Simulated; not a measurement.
Relaxed-ion elastic tensor of LaPd$_{3}$ (Cu3Au type, Pm-3m) in GPa (Voigt order), PBE (plane waves, PAW); density 10.05 g/cm³, 18.93 Å³ per atom.

|  | 1 | 2 | 3 | 4 | 5 | 6 |
|---|---|---|---|---|---|---|
| 1 | 163 | 81.9 | 81.9 | 0.0 | 0.0 | 0.0 |
| 2 | 81.9 | 163 | 81.9 | 0.0 | 0.0 | 0.0 |
| 3 | 81.9 | 81.9 | 163 | 0.0 | 0.0 | 0.0 |
| 4 | 0.0 | 0.0 | 0.0 | 48.4 | 0.0 | 0.0 |
| 5 | 0.0 | 0.0 | 0.0 | 0.0 | 48.4 | 0.0 |
| 6 | 0.0 | 0.0 | 0.0 | 0.0 | 0.0 | 48.4 |

Task: Is the crystal mechanically stable?

Result: Yes: the smallest eigenvalue of C is 48.4 GPa.

Task: Work out the Voigt, Reuss and Hill averages.

Result: K_V = 109, K_R = 109, K_H = 109; G_V = 45.1, G_R = 44.8, G_H = 45.0 GPa.

Task: Give Young's modulus, Poisson's ratio, Pugh's ratio and the universal anisotropy index.

Result: E = 9KG/(3K + G) = 119 GPa; ν = 0.32; K/G = 2.42 (ductile by the Pugh limit of 1.75); A_U = 5G_V/G_R + K_V/K_R − 6 = 0.04.

Task: Estimate the sound speeds and the Debye temperature.

Result: v_l = √((K + 4G/3)/ρ) = 4100 m/s, v_t = √(G/ρ) = 2120 m/s, mean 2370 m/s; Θ = (h/k)(3n/4πV)^(1/3) v_m = 265 K.

Task: Give the Zener ratio and Young's modulus along [100], [110] and [111].

Result: A = 2C44/(C11 − C12) = 1.20; 1/E = S11 − 2(S11 − S12 − S44/2)Γ with Γ = 0, 1/4, 1/3 gives 108, 121, 126 GPa.

Task: Solve the Christoffel equation for the three sound speeds along [100], [110], [111].

Result: Eigenvalues of C_ijkl n_j n_l equal ρv². In km/s, slowest first: [100] 2.19, 2.19, 4.02; [110] 2.00, 2.19, 4.12; [111] 2.07, 2.07, 4.15.

The first step of the workflow began from a Materials Project structure, measured or hypothetical; the Crystallography Open Database files this formula in space group No. 221, but the cells were not matched. Its standing as an ambient phase is unchecked. Symmetry was held in the PBE relaxation; of distortions, only those at the zone centre were tested. The run is not spin-polarised. As this level gives no gap, shear constants depend on the k-mesh and smearing (Fermi–Dirac, 0.1 eV here). Spin–orbit coupling is left out wherever it is not named.

Potentials: the later of the program's two PAW sets.
